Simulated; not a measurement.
SiC with indium replacing Si: gradients before and after relaxing the atoms

Start: a supercell of SiC (zinc blende type, F-43m) built from a COD entry, with all atoms left at the host's positions.

Space group F-43m (No. 216); a = 13.0740 Å.

| site | Wyckoff | site symmetry | x | y | z |
| --- | --- | --- | --- | --- | --- |
| In | 4a | -43m | 0.0000 | 0.0000 | 0.0000 |
| Si2 | 48h | ..m | 0.1667 | 0.0000 | 0.1667 |
| Si5 | 16e | .3m | 0.3333 | 0.8333 | 0.1667 |
| Si9 | 16e | .3m | 0.6667 | 0.6667 | 0.3333 |
| Si15 | 24f | 2.mm | 0.5000 | 0.6667 | 0.5000 |
| C28 | 16e | .3m | 0.0833 | 0.9167 | 0.0833 |
| C29 | 24g | 2.mm | 0.2500 | 0.9167 | 0.2500 |
| C33 | 48h | ..m | 0.5833 | 0.7500 | 0.4167 |
| C41 | 16e | .3m | 0.4167 | 0.5833 | 0.4167 |
| C54 | 4c | -43m | 0.7500 | 0.2500 | 0.7500 |

One atom of each set is listed; the run and its k-mesh use a cell of 54 atoms with edges of 9.24, 9.24, 9.24 Å.

Computed with an electronic-structure code: DFT, PBE, plane waves and PAW, scalar-relativistic, 420 eV cutoff, Γ-centred 3×3×3 k-points, Fermi–Dirac smearing 0.01 eV, cell charge -1.

The largest force at the start is 7.6 eV/Å. Relaxing the ions at fixed cell moves them by 0.215 Å at most (atom 28, C) and 0.060 Å rms.

```json
{"site": "In", "moved (Å)": "0.000", "first shell before": "4 C at 1.89 Å", "first shell after": "4 C at 2.10 Å", "V_zz before (10²¹ V/m²)": "0.00", "η before": "–"}
{"site": "Si2", "moved (Å)": "0.026", "first shell before": "4 C at 1.89 Å", "first shell after": "4 C at 1.83–1.90 Å", "V_zz before (10²¹ V/m²)": "-0.70", "η before": "0.56"}
{"site": "Si5", "moved (Å)": "0.007", "first shell before": "4 C at 1.89 Å", "first shell after": "4 C at 1.89 Å", "V_zz before (10²¹ V/m²)": "0.24", "η before": "0.00"}
{"site": "Si9", "moved (Å)": "0.002", "first shell before": "4 C at 1.89 Å", "first shell after": "4 C at 1.89 Å", "V_zz before (10²¹ V/m²)": "0.13", "η before": "0.00"}
{"site": "Si15", "moved (Å)": "0.004", "first shell before": "4 C at 1.89 Å", "first shell after": "4 C at 1.89 Å", "V_zz before (10²¹ V/m²)": "-0.099", "η before": "0.88"}
{"site": "C28", "moved (Å)": "0.215", "first shell before": "1 In at 1.89 Å, 3 Si at 1.89 Å", "first shell after": "3 Si at 1.83 Å, 1 In at 2.10 Å", "V_zz before (10²¹ V/m²)": "-1.00", "η before": "0.00"}
{"site": "C29", "moved (Å)": "0.004", "first shell before": "4 Si at 1.89 Å", "first shell after": "4 Si at 1.86–1.89 Å", "V_zz before (10²¹ V/m²)": "-0.39", "η before": "0.23"}
{"site": "C33", "moved (Å)": "0.003", "first shell before": "4 Si at 1.89 Å", "first shell after": "4 Si at 1.89–1.90 Å", "V_zz before (10²¹ V/m²)": "0.099", "η before": "0.83"}
{"site": "C41", "moved (Å)": "0.001", "first shell before": "4 Si at 1.89 Å", "first shell after": "4 Si at 1.89 Å", "V_zz before (10²¹ V/m²)": "-0.023", "η before": "0.00"}
```

(1) What are V_zz and η after the relaxation?

Results:

(1) 

| site | V_zz after | η after | change of V_zz |
| --- | --- | --- | --- |
| In | 0.00 | – | 0.00 |
| Si2 | 1.42 | 0.82 | – |
| Si5 | 0.32 | 0.00 | +0.08 |
| Si9 | 0.10 | 0.00 | -0.03 |
| Si15 | -0.21 | 0.73 | -0.11 |
| C28 | -0.22 | 0.00 | +0.78 |
| C29 | -0.88 | 0.13 | -0.49 |
| C33 | 0.064 | 0.10 | – |
| C41 | <0.005 | – | +0.02 |

The largest change of V_zz along a kept axis is on C28, from -1.00 to -0.22. In per cent, |V_zz| changes by -78 on C (all sites that start above 0.5, bar those whose gradient vanishes or changes sign or whose main axis turns by over 40°). On Si2, C33 the largest principal value lies along another axis in the second run, so the two V_zz can't be compared directly. Other sites without a gradient aren't listed.

The defect repeats with the cell of 54 atoms, so it feels its images: sites between two images don't show the values beside a lone defect, and zeros or small values of η there can come from the images' arrangement. A uniform background compensates the cell's charge. Without spin–orbit coupling (the program notes it for In) the gradients can shift by some per cent, and by up to a factor of two, as the program warns.
Before: With a gap of 0.9 eV on this mesh, small gradients can still move by 0.1 × 10²¹ V/m² or more as the k-mesh gets denser. The cell keeps the host's lattice, where the PBE pressure is 7 GPa (in a charged cell this depends on the convention for the mean potential). The neighbours have not yet relaxed around the defect (largest force 7.6 eV/Å), so the values at and beside it are those of a strained start, not of the defect in a real crystal.
After: The relaxation keeps the site symmetry -43m of the start, so the impurity can't leave its site; a start off the site could end lower. The cell keeps the host's lattice, where the PBE pressure is 6 GPa (in a charged cell this depends on the convention for the mean potential).

Timing: of two timed runs behind this (inputs of 54 atoms), the shorter needed 74 s of wall time and the longer 3 min, on one thread of Arm Neoverse V1. Launch command: `dft run input.yaml --threads 1 --pin off --max-ram 3072MiB --backend cpu --events-out ev --progress --plain --runs-dir out`. The machines were shared, so the times are rough. The program was a development build.
